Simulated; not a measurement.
Mg$_{2}$Sn (antifluorite type, space group Fm-3m)

```
CELL_PARAMETERS angstrom
      0.00000     3.38086     3.38086
      3.38086     0.00000     3.38086
      3.38086     3.38086     0.00000
ATOMIC_POSITIONS crystal
  Sn 0.00000 0.00000 0.00000
  Mg 0.25000 0.25000 0.25000
  Mg 0.75000 0.75000 0.75000
```

The slice is a {110} plane (indices of the conventional cell) through the point (0.000, 0.000, 0.000) (fractional), spanned by u = [100] and v = [1 -1 -1] in vectors of this cell: u (4.78 Å) and v (6.76 Å, at 90° to u). It covers one period; positions are fractions (u, v).

These are r2SCAN (plane waves to 500 eV, PAW, scalar-relativistic) values and carry that method's errors. k mesh 12×12×12. These are valence fields of a PAW run, semicore shells included where kept as valence: close to a nucleus they are smooth pseudo fields. Mg2Sn was relaxed with its symmetry unable to fall.

Around which element is the density of the highest valence band (whole band, smooth part) largest on this plane?

Sn. Mean over a disc round each atom, of radius 0.45 times the shortest bond: Sn 0.041, Mg 0.015 e/Å³.

What is the valence density on the shortest Sn–Mg line in this plane (2.93 Å), at its minimum between the atoms?

0.15 e/Å³.

The ELF has a maximum in the middle third of the Sn–Mg line. Where, and how high?

0.70, 1.5 Å from Sn.

Predict the map of the electrostatic potential energy of an electron, from the cell's mean on the slice.


```
|xxxxxxxxxx  ::++####********####++::  xxxxxxxx|
|xxxxxxxxxx  --++**++========++**++--  xxxxxxxx|
|xxxxxxxx    ======::..    ..::======    xxxxxx|
|xxxxxx    --==--..xxxxxxxxxxxx..--==--    xxxx|
|      ..--====..xxxxxxxxxxxxxxxx..====--..    |
|----==++++++--  xxxxxxxxxxxxxxxx  --++++++==--|
|########**++::xxxxxxxxxxxxxxxxxxxx::++**######|
|%%%%%%%%##++..xxxxxxxxxxxxxxxxxxxx..++##%%%%%%|
|@@@@@@%%##++::xxxxxxxxxxxxxxxxxxxx::++##%%@@@@|
|@@@@@@%%##**--  xxxxxxxxxxxxxxxx  --**##%%@@@@|
|@@@@@@@@%%**==..xxxxxxxxxxxxxxxx..==**%%@@@@@@|
|@@@@@@@@%%##**--..xxxxxxxxxxxx..--**##%%@@@@@@|
|@@@@@@@@%%%%##++==::        ::==++##%%%%@@@@@@|
|@@@@@@@@@@%%%%##**++========++**##%%%%@@@@@@@@|
|@@@@@@@@@@@@%%%%####********####%%%%@@@@@@@@@@|
|@@@@@@@@@@@@@@%%%%############%%%%@@@@@@@@@@@@|
|@@@@@@@@@@@@%%%%####********####%%%%@@@@@@@@@@|
|@@@@@@@@@@%%%%##**++========++**##%%%%@@@@@@@@|
|@@@@@@@@%%%%##++==::        ::==++##%%%%@@@@@@|
|@@@@@@@@%%##**--..xxxxxxxxxxxx..--**##%%@@@@@@|
|@@@@@@@@%%**==..xxxxxxxxxxxxxxxx..==**%%@@@@@@|
|@@@@@@%%##**--  xxxxxxxxxxxxxxxx  --**##%%@@@@|
|@@@@@@%%##++::xxxxxxxxxxxxxxxxxxxx::++##%%@@@@|
|%%%%%%%%##++..xxxxxxxxxxxxxxxxxxxx..++##%%%%%%|
|########**++::xxxxxxxxxxxxxxxxxxxx::++**######|
|----==++++++--  xxxxxxxxxxxxxxxx  --++++++==--|
|      ..--====..xxxxxxxxxxxxxxxx..====--..    |
|xxxxxx    --==--..xxxxxxxxxxxx..--==--    xxxx|
|xxxxxxxx    ======::..    ..::======    xxxxxx|
|xxxxxxxxxx  --++**++========++**++--  xxxxxxxx|
|xxxxxxxxxx  ::++####********####++::  xxxxxxxx|
|xxxxxxxxxx  ::**################**::  xxxxxxxx|
```
Scale: ten equal steps from -2.00 (start of ' ') to 6.42 (end of '@'), in the order ' .:-=+*#%@'. Values: electrostatic potential energy of an electron, from the cell's mean, in eV. The map has 23 points along u (two characters each, u = 0 at the left) and 32 along v (v = 0 in the bottom row). Points within 1 Å of a nucleus are blanked (x), as the pseudised field means little there. Values under -2 eV are set to -2. The zero, the cell's mean, hangs on the PAW cores.
